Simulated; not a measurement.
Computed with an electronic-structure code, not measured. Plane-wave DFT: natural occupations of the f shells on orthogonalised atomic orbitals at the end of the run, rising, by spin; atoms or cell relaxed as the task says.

```
cell
1.0
     0.0000   -3.8359    3.8359
     0.0000    3.8359    3.8359
    -7.6717    0.0000    0.0000
Lu Eu Pt
3 1 8
Direct
  0.9962 0.5060 0.2483
  0.5054 0.0020 0.7461
  0.0042 0.0003 0.5022
  0.4958 0.4992 0.0031
  0.0009 0.2512 0.8696
  0.4957 0.7492 0.3755
  0.9950 0.7520 0.8769
  0.4990 0.2563 0.3773
  0.2462 0.4971 0.6284
  0.7512 0.0004 0.1243
  0.7540 0.5047 0.6254
  0.2532 0.9997 0.1276
```

Starting moments (μB): Eu -6; others 0.

cell charge: 0 e
spin: collinear
scf start: searched state
lower state search: off
functional: PBE
wave cutoff: 420 eV
k mesh: 4, 4, 4
k shift: 0, 0, 0 mesh steps
gaussian smearing: 0.05 eV
task: relax cell and atoms

Question: How are the f shells occupied at the end?

Answer: 

| shell atom | shell element | shell spin | shell occupation 1 (e) | shell occupation 2 (e) | shell occupation 3 (e) | shell occupation 4 (e) | shell occupation 5 (e) | shell occupation 6 (e) | shell occupation 7 (e) |
| --- | --- | --- | --- | --- | --- | --- | --- | --- | --- |
| 4 | Eu | up | 0.01 | 0.01 | 0.01 | 0.01 | 0.01 | 0.01 | 0.01 |
| 4 | Eu | down | 0.95 | 0.95 | 0.95 | 0.95 | 0.96 | 0.96 | 0.96 |

Caveats: 4f shell without a U, which puts 4f levels too near the Fermi level; occupations loosely converged; open f or d shells may hold a state above the lowest.

Timing: the PBE cell relaxation behind this (12 atoms in its input) took 6.8 min of wall time on 8 threads of Intel Xeon Platinum 8259CL (Skylake/Cascade Lake), with a peak memory of 2.8 GiB. The command was `dft run input.yaml --threads 8 --pin off --max-ram 14336MiB --backend cpu --events-out ev --progress --plain --runs-dir out`. The host was shared, so the time is rough. The program was a development build.
